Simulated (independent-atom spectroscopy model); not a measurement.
## VCrO₄: ion backscattering

Material: VCrO₄, density 4.059 g/cm³ (from a cell in the Crystallography Open Database). Calculated for a thin film: kinematic factor at the mean atomic weight, Rutherford cross section in the laboratory frame with L'Ecuyer screening, area = atoms × cross section. Energy loss, isotope splitting and nuclear resonances are left out, resolution is ideal, and atoms about as light as the ion give no peak.

Conditions: 2.3 MeV ⁴He ions, scattering angle 165°.

```tsv
energy (keV)	assignment	relative intensity	kinematic factor	cross section (b/sr)
842	O	39.8	0.3659	0.0572
1688	V	91.8	0.7338	0.529
1698	Cr	100.0	0.7384	0.576
```

**Question.** How do the shares of the listed intensity compare with the atomic fractions?

**Answer.** Cr: 43.2 % of the intensity, 16.7 % of the atoms; V: 39.6 % of the intensity, 16.7 % of the atoms; O: 17.2 % of the intensity, 66.7 % of the atoms. The Rutherford cross section grows roughly as Z².
